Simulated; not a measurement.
Here is the system:

SnO$_{2}$:
```yaml
crystal:
  lattice:
    - [3.59276, 0.00000, 0.00000]
    - [0.00000, 3.59276, 0.00000]
    - [0.00000, 0.00000, 5.53192]
  atoms:
    - { symbol: Sn, position: [0.00000, 0.00000, 0.00000] }
    - { symbol: Sn, position: [0.50000, 0.50000, 0.50000] }
    - { symbol: O, position: [0.00000, 0.50000, 0.17682] }
    - { symbol: O, position: [0.00000, 0.50000, 0.67682] }
    - { symbol: O, position: [0.50000, 0.00000, 0.32318] }
    - { symbol: O, position: [0.50000, 0.00000, 0.82318] }
```

This is the PBE-relaxed structure.

### Question
All from plane-wave PAW PBE, unless another level is named. Give the formation energy from the elements (no fitted shifts).

### Answer
-1.44 eV/atom.

### Question
Predict the electron effective mass.

### Answer
0.13, 0.13, 0.16 mₑ (principal values).

### Question
Give the band gap.

### Answer
0.79 eV (indirect).

### Question
Next, the smallest direct gap on the standard path?

### Answer
0.83 eV.

### Question
What about the conduction-band minimum?

### Answer
at Γ.

### Question
Give the valence-band maximum.

### Answer
at M.

Space group P4_2/nmc. A made-up cell: these elements were put on the sites of a structure type; neither database checked (COD, Materials Project) lists it. It is not the phase usual at ambient conditions (space group No. 136). The cell was relaxed with PBE under the symmetry of its start; whether a distortion lowers the energy is not shown. The references are the lowest solids computed at this level, not always the standard phases (solids in place of the gases). Spin–orbit coupling is left out wherever it is not named.

Potentials: the later of the program's two PAW sets.
